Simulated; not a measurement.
Nb5Te4 in space group I4/m (No. 87; Nb on 2a, Nb on 8h, Te on 8h), the unnamed program at the PBE level (PAW), all energies at zero smearing, with the estimated change up to a 700 eV cutoff added, with one set of potentials and settings (totals compare only within such a set). Cell of 9 atoms (5 Nb, 4 Te): -50685.112 eV.

```json
[
 {"element": "Nb", "reference phase": "Im-3m, 1 atoms in the cell", "E (eV/atom)": "-4552.3152"},
 {"element": "Te", "reference phase": "P3_221, 3 atoms in the cell", "E (eV/atom)": "-6980.0553"}
]
```

Formation energy per atom, worked out: (-50685.112 − 5×(-4552.3152) − 4×(-6980.0553))/9 = -0.368 eV/atom (-36 kJ per mol of atoms), at 0 K, without zero-point energy or fitted corrections.

The first step of the workflow began from a Materials Project structure, measured or hypothetical; the Crystallography Open Database files this formula in space group No. 87, but the cells were not matched. Whether it is the stable phase at ambient conditions was not checked. The cell was relaxed with PBE under the symmetry of its start; its stability against distortions is not shown here. No spin polarisation was allowed. The references are the lowest solids computed at this level, not always the standard phases. Scalar-relativistic: spin–orbit coupling is off unless named, which matters more the heavier the elements.

Potentials: the earlier of the program's two PAW sets.
